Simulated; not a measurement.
hypothetical B (bcc, W type)

```
B
1.0
   -1.14853     1.14853     1.14853
    1.14853    -1.14853     1.14853
    1.14853     1.14853    -1.14853
B
1
Direct
  0.00000   0.00000   0.00000
```

Calculation: PBEsol (plane waves to 420 eV, PAW, scalar-relativistic). DFPT wavenumbers on a 28×28×28 k mesh, in cm⁻¹ and rounded to 5; i marks imaginary ones, q is in fractions of the reciprocal vectors of the cell shown, and the three acoustic modes at Γ are left out. B was placed on the bcc prototype; in this space group it isn't among the measured cells at hand, so it is a hypothetical phase, unless it forms under other conditions; the measured ambient cells at hand have space group No. 166. B was relaxed with its symmetry unable to fall.

Problem. Does any mode at N = (0.5, 0.0, 0.0), H = (0.5, 0.5, 0.5) come out imaginary?

Solution. Unstable at this level: the lowest mode is 475i cm⁻¹ at N = (0.5, 0.0, 0.0).

Problem. Predict the phonon wavenumbers at N = (0.5, 0.0, 0.0), H = (0.5, 0.5, 0.5).

Solution. 
```tsv
q	wavenumbers (cm⁻¹)
N = (0.5, 0.0, 0.0)	475i, 390i, 195
H = (0.5, 0.5, 0.5)	425i (×3)
```
